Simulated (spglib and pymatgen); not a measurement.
A powder of ScBi is cubic.

Simulated powder pattern, Cu Kα, λ = 1.54184 Å (kinematic, ideal powder, no thermal factors, no anomalous dispersion; the 18 strongest lines at most, above 1 %, up to 2θ = 90°):

```json
[
 {"2θ (°)": "25.61", "I/Imax (%)": "77"},
 {"2θ (°)": "29.66", "I/Imax (%)": "100"},
 {"2θ (°)": "42.44", "I/Imax (%)": "76"},
 {"2θ (°)": "50.23", "I/Imax (%)": "41"},
 {"2θ (°)": "52.63", "I/Imax (%)": "27"},
 {"2θ (°)": "61.58", "I/Imax (%)": "13"},
 {"2θ (°)": "67.81", "I/Imax (%)": "18"},
 {"2θ (°)": "69.82", "I/Imax (%)": "35"},
 {"2θ (°)": "77.65", "I/Imax (%)": "26"},
 {"2θ (°)": "83.36", "I/Imax (%)": "14"}
]
```

**Question.** Assign Miller indices and find the cell.

**Answer.** With 1/d² = (h² + k² + l²)/a², the values of sin²θ stand in the ratios 3 : 4 : 8 : 11 : 12 : 16 : 19 : 20 : 24 : 27. Centring F, a = 6.024 Å, b = 6.024 Å, c = 6.024 Å, α = 90.00°, β = 90.00°, γ = 90.00°. Lines: 25.61° (111), 29.66° (200), 42.44° (220), 50.23° (311), 52.63° (222), 61.58° (400), 67.81° (331), 69.82° (420), 77.65° (422), 83.36° (511)+(333). The structure behind the pattern has space group Fm-3m (No. 225); the lines alone need not fix it.

Structure: Materials Project mp-570632, relaxed with DFT. By spglib and pymatgen, symprec 0.01 Å.
